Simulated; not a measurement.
KMgH₃ (cubic perovskite, space group No. 221), PBE in a plane-wave PAW code, all energies at zero smearing, with the estimated change up to a 700 eV cutoff added, with one set of potentials and settings (totals compare only within such a set). Cell of 5 atoms (3 H, 1 Mg, 1 K): -3510.509 eV.

| element | reference phase | E (eV/atom) |
|---|---|---|
| H | Cmce, 4 atoms in the cell | -15.8838 |
| Mg | P6_3/mmc, 2 atoms in the cell | -1923.8026 |
| K | Im-3m, 1 atoms in the cell | -1537.7858 |

Formation energy per atom, worked out: (-3510.509 − 3×(-15.8838) − 1×(-1923.8026) − 1×(-1537.7858))/5 = -0.254 eV/atom (-24 kJ per mol of atoms), at 0 K, without zero-point energy or fitted corrections.

Space group Pm-3m (cubic perovskite). The workflow started from an entry of the Crystallography Open Database (COD). Whether it is the stable phase at ambient conditions was not checked. The PBE relaxation kept the symmetry of its start; its stability against distortions is not shown here. The references are the lowest solids computed at this level, not always the standard phases (solids in place of the gases).

Potentials: the later of the program's two PAW sets.
